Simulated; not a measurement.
Cu3N (ReO3 type, space group Pm-3m)

```
CELL_PARAMETERS angstrom
      3.82697     0.00000     0.00000
      0.00000     3.82697     0.00000
      0.00000     0.00000     3.82697
ATOMIC_POSITIONS crystal
  N  0.00000 0.00000 0.00000
  Cu 0.50000 0.00000 0.00000
  Cu 0.00000 0.00000 0.50000
  Cu 0.00000 0.50000 0.00000
```

Scan: atom 4 (Cu, nearest neighbour N at 1.913 Å; its periodic images, 3.8 Å or more away, move with it) is displaced along Cartesian [111], direction (0.577, 0.577, 0.577) in Cartesian axes, by s. The other atoms stay.

Method: PBE (plane waves to 420 eV, PAW, scalar-relativistic). k mesh 7×7×7 (Γ-centred), Fermi-Dirac smearing 0.05 eV. The energy includes the smearing's −TS. F⊥ is the part of the force across the line. Cu3N is run without spin polarisation. Cu3N was relaxed with its symmetry unable to fall. The zero of ΔE is the undisplaced structure.

Q: Give the computed ΔE (meV/cell) and |F⊥| (eV/Å) at s (Å) = -0.152, 0.076, 0.152, 0.304, 0.380.

A: 
| s (Å) | ΔE (meV/cell) | |F⊥| (eV/Å) |
|---|---|---|
| -0.152 | 90 | 1.289 |
| 0.076 | 22 | 0.632 |
| 0.152 | 90 | 1.289 |
| 0.304 | 364 | 2.768 |
| 0.380 | 574 | 3.629 |

(A displaced cell: forces are minus the slopes of the energy, force constants its curvatures, and phonons follow from these.)
